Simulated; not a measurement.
Simulated powder pattern, Fe Kα, λ = 1.93735 Å (kinematic, ideal powder, no thermal factors, no anomalous dispersion; the 30 strongest lines at most, above 1 %, up to 2θ = 90°):

| 2θ (°) | d (Å) | I/Imax (%) |
|---|---|---|
| 30.36 | 3.700 | 66 |
| 35.19 | 3.204 | 100 |
| 50.62 | 2.266 | 72 |
| 60.18 | 1.932 | 33 |
| 63.15 | 1.850 | 25 |
| 74.41 | 1.602 | 12 |
| 82.43 | 1.470 | 14 |
| 85.07 | 1.433 | 35 |

The pattern belongs to a structure relaxed with plane-wave PAW HSE06.

The compound is BaS.

Problem. Give the crystal system and the lattice parameters.

Solution. cubic, Fm-3m; a = 6.408 Å.

The HSE06 relaxation kept the symmetry of its start. Spin–orbit coupling is left out wherever it is not named.

Potentials: the later of the program's two PAW sets.
